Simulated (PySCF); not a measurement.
H3FSn (SMILES [F][SnH3]): properties at several levels of theory

**Molecular properties.** Dipole moment: 3.10 D (HF/def2-TZVPD, PySCF) [1]. Dipole moment: 2.84 D (PBE0/def2-TZVPD, PySCF) [1]. Highest occupied level: -12.70 eV (HF/def2-TZVPD, PySCF) [1]. Highest occupied level: -9.42 eV (PBE0/def2-TZVPD, PySCF) [1]. Mean static polarisability: 37.5 bohr³ (HF/def2-TZVPD, PySCF) [1]. Mean static polarisability: 41.0 bohr³ (PBE0/def2-TZVPD, PySCF) [1]. Orbital gap: 14.12 eV (HF/def2-TZVPD, PySCF) [1]. Orbital gap: 8.47 eV (PBE0/def2-TZVPD, PySCF) [1].

[1] gas phase, geometry B3LYP-D3(BJ)/def2-TZVP.

Levels differ between rows, so values are not all on one footing.
